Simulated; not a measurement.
Convergence notes, G0W0 on KRbF2 (ordering on rocksalt)

KRbF2 as one 4-atom ordering (R-3m) on the rocksalt lattice, relaxed with r2SCAN; one-shot G0W0 without spin-orbit coupling. No spin polarisation. The prototype was imposed, so other structures may be more stable.

```
K Rb F
1.0
     1.93283    1.11592    6.34523
    -1.93283    1.11592    6.34523
     0.00000   -2.23184    6.34523
K Rb F
1 1 2
Cartesian
  1.9328 1.1159 6.3452
  0.0000 0.0000 9.5178
  0.0000 0.0000 4.8518
  0.0000 0.0000 14.1839
```

Gaps are read over the mesh points alone. G0W0 values are finite-basis, finite-mesh values.
```
 start       potentials      frequency model   mesh  empty bands  screening cutoff (eV)  Kohn-Sham gap (eV)  G0W0 gap (eV)        rough cost
   PBE              PAW  contour deformation  4×4×4          133                     80                6.00           9.18   50 core-seconds
   PBE              PAW  contour deformation  4×4×4          308                    140                6.00           9.24  2.9 core-minutes
   PBE              PAW  contour deformation  4×4×4          567                    210                6.00           9.36   11 core-minutes
 HSE06              PAW  contour deformation  4×4×4          308                    140                7.96          10.12    6 core-minutes
   LDA              PAW  contour deformation  4×4×4          308                    140                5.62           9.25  2.9 core-minutes
r2SCAN              PAW  contour deformation  4×4×4          308                    140                6.65           9.55    3 core-minutes
   PBE              PAW     Godby-Needs pole  4×4×4          308                    140                6.00           9.24    4 core-minutes
   PBE              PAW  contour deformation  6×6×6          133                     80                6.00           9.18    7 core-minutes
   PBE  norm-conserving  contour deformation  4×4×4          308                    140                5.99           9.24   15 core-minutes
```

Over the mesh points the PBE gap of 6.00 eV becomes a quasiparticle gap of 9.36 eV (direct at Γ), a change of +3.36 eV. Renormalisation factors Z lie between 0.78 and 0.89.

Raising bands and cutoff together moves the gap by +0.06 eV (80 to 140 eV), then +0.12 eV (140 to 210 eV); the last step is still large, so the basis limit isn't reached. Starting from HSE06 (7.96 eV against PBE's 6.00 eV) gives 10.12 eV, +0.88 eV from G0W0@PBE at the same screening cutoff. Starting from LDA (5.62 eV against PBE's 6.00 eV) gives 9.25 eV, +0.01 eV from G0W0@PBE at the same screening cutoff. Starting from r2SCAN (6.65 eV against PBE's 6.00 eV) gives 9.55 eV, +0.31 eV from G0W0@PBE at the same screening cutoff. The Godby-Needs plasmon pole differs from contour deformation by 0.00 eV. A 6×6×6 mesh in place of 4×4×4 changes the opening over PBE by 0.00 eV (the gap on the mesh by 0.00 eV). Norm-conserving potentials (wave cutoff 1320 eV against 420 eV) shift the quasiparticle gap by 0.00 eV and the PBE gap by -0.01 eV. r2SCAN runs take a wave cutoff of 500 eV.

Hardware used for the timed runs behind this: 2 threads of Intel Xeon 6975P-C (Granite Rapids). The hosts were shared with other jobs. The program was a development build.
